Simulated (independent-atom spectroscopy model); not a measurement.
## ScRe₂: ion backscattering

Material: ScRe₂, density 13.409 g/cm³ (from a cell in the Crystallography Open Database). Calculated for a thin film: kinematic factor at the mean atomic weight, Rutherford cross section in the laboratory frame with L'Ecuyer screening, area = atoms × cross section. Energy loss, isotope splitting and nuclear resonances are left out, resolution is ideal, and atoms about as light as the ion give no peak.

Input settings:

```yaml
task: "rbs"
elements: ["Sc", "Re"]
counts: [1, 2]
density: 13.409   # g/cm^3
ion: "He"
ion_energy: 1.5   # MeV
scattering_angle: 150   # deg
```

Conditions: 1.5 MeV ⁴He ions, scattering angle 150°.

```csv
energy (keV),assignment,relative intensity,kinematic factor,cross section (b/sr)
1075,Sc,3.9,0.7166,1.15
1384,Re,100.0,0.9229,14.6
```

Question: How do the shares of the listed intensity compare with the atomic fractions?

Answer: Re: 96.2 % of the intensity, 66.7 % of the atoms; Sc: 3.8 % of the intensity, 33.3 % of the atoms. The Rutherford cross section grows roughly as Z².
